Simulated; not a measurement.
Input, command and steps of a relaxation.

```yaml
crystal:
  lattice:
    - [5.0539811504, 0.0, 0.0]
    - [-2.5269905752, 4.3768760665, 0.0]
    - [0.0, 0.0, 8.8294298632]
  atoms:
    - { symbol: Li, position: [0.3333333333, 0.6666666667, 0.25] }
    - { symbol: Li, position: [0.6666666667, 0.3333333333, 0.75] }
    - { symbol: In, position: [0.0, 0.0, 0.25] }
    - { symbol: In, position: [0.0, 0.0, 0.75] }
    - { symbol: In, position: [0.3333333333, 0.6666666667, 0.5833] }
    - { symbol: In, position: [0.6666666667, 0.3333333333, 0.0833] }
    - { symbol: In, position: [0.3333333333, 0.6666666667, 0.9167] }
    - { symbol: In, position: [0.6666666667, 0.3333333333, 0.4167] }
basis:
  ecutwfc: 420
kpoints:
  mp_grid: { grid: [6, 6, 2] }
hamiltonian:
  xc: pbe
scf:
  occupations: { method: gaussian, width: 0.1 }
  lower_state_search: "off"
output:
  forces: true
  stress: true
  eigenvalues: true
relax:
  adjacent_minimum: "off"
  f_tol: 0.04
  max_steps: 70
  cell: { stress_tol: 0.4 }
```

```bash
dft run input.yaml --threads 1 --pin off --max-ram 2560MiB --backend cpu --events-out ev --progress --plain --runs-dir out
```

These are results of an electronic-structure code, DFT PBE, scalar-relativistic, plane waves, PAW, not measurements.

Of 6 frames 5 are shown, positions in Å and forces in eV/Å; the SCF threshold varies from step to step. Steps run on the plane waves of an earlier cell, with a Pulay correction in the pressure. The basis is chosen afresh for the last frame, the zero of the energies, and at times for earlier ones too; energy and pressure step there, also at an unchanged geometry.

```xyz
8
Lattice="5.0540 0.0000 0.0000 -2.5270 4.3769 0.0000 0.0000 0.0000 8.8294" Properties=species:S:1:pos:R:3:forces:R:3 pbc="T T T" step=1 free_energy_over_end_meV_per_atom=16.08 pressure_GPa=0.82
Li    0.0000    2.9179    2.2074    0.0000    0.0000    0.0000
Li    2.5270    1.4590    6.6221    0.0000    0.0000    0.0000
In    0.0000    0.0000    2.2074    0.0000    0.0000    0.0000
In    0.0000    0.0000    6.6221    0.0000    0.0000    0.0000
In    0.0000    2.9179    5.1502    0.0000    0.0000   -0.4606
In    2.5270    1.4590    0.7355    0.0000    0.0000   -0.4606
In    0.0000    2.9179    8.0939    0.0000    0.0000    0.4606
In    2.5270    1.4590    3.6792    0.0000    0.0000    0.4606
8
Lattice="5.0652 0.0000 0.0000 -2.5326 4.3866 0.0000 0.0000 0.0000 8.9526" Properties=species:S:1:pos:R:3:forces:R:3 pbc="T T T" step=2 free_energy_over_end_meV_per_atom=6.77 pressure_GPa=-0.26
Li    0.0000    2.9244    2.2381    0.0000    0.0000    0.0000
Li    2.5326    1.4622    6.7144    0.0000    0.0000    0.0000
In    0.0000    0.0000    2.2381    0.0000    0.0000    0.0000
In    0.0000    0.0000    6.7144    0.0000    0.0000    0.0000
In    0.0000    2.9244    5.1303    0.0000    0.0000    0.1072
In    2.5326    1.4622    0.6540    0.0000    0.0000    0.1072
In    0.0000    2.9244    8.2986    0.0000    0.0000   -0.1072
In    2.5326    1.4622    3.8223    0.0000    0.0000   -0.1072
8
Lattice="5.0253 0.0000 0.0000 -2.5126 4.3520 0.0000 0.0000 0.0000 9.0661" Properties=species:S:1:pos:R:3:forces:R:3 pbc="T T T" step=3 free_energy_over_end_meV_per_atom=2.69 pressure_GPa=-0.18
Li    0.0000    2.9013    2.2665    0.0000    0.0000    0.0000
Li    2.5126    1.4507    6.7995    0.0000    0.0000    0.0000
In    0.0000    0.0000    2.2665    0.0000    0.0000    0.0000
In    0.0000    0.0000    6.7995    0.0000    0.0000    0.0000
In    0.0000    2.9013    5.2025    0.0000    0.0000    0.0647
In    2.5126    1.4507    0.6694    0.0000    0.0000    0.0647
In    0.0000    2.9013    8.3966    0.0000    0.0000   -0.0647
In    2.5126    1.4507    3.8636    0.0000    0.0000   -0.0647
8
Lattice="4.9096 0.0000 0.0000 -2.4548 4.2519 0.0000 0.0000 0.0000 9.3984" Properties=species:S:1:pos:R:3:forces:R:3 pbc="T T T" step=4 free_energy_over_end_meV_per_atom=1.84 pressure_GPa=0.24
Li    0.0000    2.8346    2.3496    0.0000    0.0000    0.0000
Li    2.4548    1.4173    7.0488    0.0000    0.0000    0.0000
In    0.0000    0.0000    2.3496    0.0000    0.0000    0.0000
In    0.0000    0.0000    7.0488    0.0000    0.0000    0.0000
In    0.0000    2.8346    5.4044    0.0000    0.0000    0.0322
In    2.4548    1.4173    0.7052    0.0000    0.0000    0.0322
In    0.0000    2.8346    8.6931    0.0000    0.0000   -0.0322
In    2.4548    1.4173    3.9939    0.0000    0.0000   -0.0322
8
Lattice="4.9646 0.0000 0.0000 -2.4823 4.2994 0.0000 0.0000 0.0000 9.2541" Properties=species:S:1:pos:R:3:forces:R:3 pbc="T T T" step=6 free_energy_over_end_meV_per_atom=0.00 pressure_GPa=-0.02
Li    0.0000    2.8663    2.3135    0.0000    0.0000    0.0000
Li    2.4823    1.4331    6.9406    0.0000    0.0000    0.0000
In    0.0000    0.0000    2.3135    0.0000    0.0000    0.0000
In    0.0000    0.0000    6.9406    0.0000    0.0000    0.0000
In    0.0000    2.8663    5.3256    0.0000    0.0000    0.0043
In    2.4823    1.4331    0.6986    0.0000    0.0000    0.0043
In    0.0000    2.8663    8.5556    0.0000    0.0000   -0.0043
In    2.4823    1.4331    3.9285    0.0000    0.0000   -0.0043
```

The start puts this composition into another compound's structure type, which needn't suit it. At the end the space group is P6_3/mmc (tolerance 0.05 Å).

The run took 52 s on 1 thread of Arm Neoverse V2, on a shared host, peak memory 0.47 GiB.

The k mesh is coarse.